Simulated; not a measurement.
An input:

Input:
```yaml
crystal:
  lattice:
    - [4.1029408893, 0.0, 0.0]
    - [0.0, 4.1029408893, 0.0]
    - [0.0, 0.0, 4.1029408893]
  atoms:
    - { symbol: Ga, position: [0.0, 0.0, 0.0] }
    - { symbol: Mo, position: [0.0, 0.5, 0.5] }
    - { symbol: Mo, position: [0.5, 0.0, 0.5] }
    - { symbol: Mo, position: [0.5, 0.5, 0.0] }
    - { symbol: N, position: [0.5, 0.5, 0.5] }
kpoints:
  mp_grid: { grid: [7, 7, 7] }
  band_path:
    path:
      - [[0.0, 0.0, 0.0], [0.0, 0.5, 0.0], [0.5, 0.5, 0.0], [0.0, 0.0, 0.0], [0.5, 0.5, 0.5], [0.0, 0.5, 0.0]]  # Γ-X-M-Γ-R-X
      - [[0.5, 0.5, 0.5], [0.5, 0.5, 0.0]]  # R-M
    npoints: 12
basis: { xc_grid: 2 }
hamiltonian:
  xc: pbe
  pseudopotentials: { paw: { folder: ./paw }, kind: paw_fr }
magnetization: { noncollinear: true, spin_orbit: true }
scf:
  n_extra_bands: 12
  convergence: { dr2_threshold: 0.0000000001 }
  occupations: { method: gaussian, width: 0.05 }
output: { eigenvalues: true }
```

**Question.** How many symmetry operations and irreducible k-points will the run report?

**Answer.** 48 operations, 20 of 343 k-points.

**Question.** With a cutoff of 420 eV, how many plane waves at Γ?

**Answer.** 1357.

It took around 50 core-seconds (rough) on shared server cores.

Space group Pm-3m (anti-perovskite). The start of the workflow was typed in or built on a structure type; neither database checked (COD, Materials Project) lists it. Its standing as an ambient phase is unchecked. The cell was relaxed with PBE under the symmetry of its start; whether a distortion lowers the energy is not shown. The relaxation started with 2 μB on each Mo and the moments fell to zero; the spin–orbit run sets no starting moments. The volume moved by 15 % from the start of the relaxation.

Potentials: the earlier of the program's two PAW sets.

The program is a plane-wave DFT code.
